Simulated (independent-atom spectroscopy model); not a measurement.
## Microprobe k-ratios of CeAg₂Ge₂

Material: CeAg₂Ge₂, density 8.197 g/cm³ (from a cell in the Crystallography Open Database). Simulated microprobe data: single-scattering Monte Carlo (8000 tracks, Dirac elastic cross sections, Joy-Luo stopping), k-ratios against notional pure-element standards, absorption on the way out, no fluorescence or Coster-Kronig feeding. H to Be give no line.

Beam 20 keV at normal incidence, take-off angle 40°.

```csv
line,mass share (%),k-ratio,k / mass fraction,escaping fraction,mean depth (nm)
Ce Lα,28.0,0.245,0.88,0.83,300
Ag Lα,43.1,0.392,0.91,0.74,330
Ge Lα,29.0,0.126,0.43,0.25,360
```

Run: 0.93 s of CPU time on 1 thread of Intel(R) Xeon(R) Processor @ 2.60GHz (shared host), peak memory 0.87 GiB. The time includes the standards where they had not yet been cached.
